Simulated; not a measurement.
CdNi3N (anti-perovskite, space group No. 221) at seven volumes, PBE in a plane-wave PAW code, scaled uniformly. One row is withheld.

| V (Å³/atom) | P (GPa) |
|---|---|
| 10.438 | 21.71 |
| 10.783 | 13.18 |
| 11.127 | ? |
| 11.471 | 0.02 |
| 11.815 | -5.02 |
| 12.159 | -9.25 |
| 12.503 | -12.78 |

Q: Fit the shown pressures and predict the withheld one.

A: P = (3/2)B₀(x^(7/2) − x^(5/2))[1 + (3/4)(B′ − 4)(x − 1)] with x = (V₀/V)^(2/3). Least squares on the six rows gives V₀ = 11.472 Å³/atom, B₀ = 183 GPa, B′ = 4.83. At V = 11.127, x = 1.0206 and P = 6.02 GPa. The run itself gave 6.02 GPa.

Space group Pm-3m (anti-perovskite). The workflow started from an entry of the Crystallography Open Database (COD). Its standing as an ambient phase is unchecked. The cell was relaxed with PBE under the symmetry of its start; its stability against distortions is not shown here. The workflow began spin-polarised and lost its moments.

Potentials: the later of the program's two PAW sets.
